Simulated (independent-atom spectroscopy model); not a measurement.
Computed as the mass-weighted sum of elemental attenuation coefficients from the Elam tables. Densities come from database cells, mostly DFT-relaxed, and some compounds are hypothetical. Photon energy 140.5 keV.

Problem. Which material comes closest to a target of 0.95 for narrow-beam half-value layer (mm)?
A. ZrGeSe (7.097 g/cm³)
B. Rb₂NbF₆ (4.095 g/cm³)
C. Na₃GeSe₃ (3.512 g/cm³)
D. Ba₂CaEr₃Ni₂O₁₀ (7.411 g/cm³)

Solution. D. The values are Ba₂CaEr₃Ni₂O₁₀ 0.956; ZrGeSe 2.83; Rb₂NbF₆ 5.32; Na₃GeSe₃ 7.34.
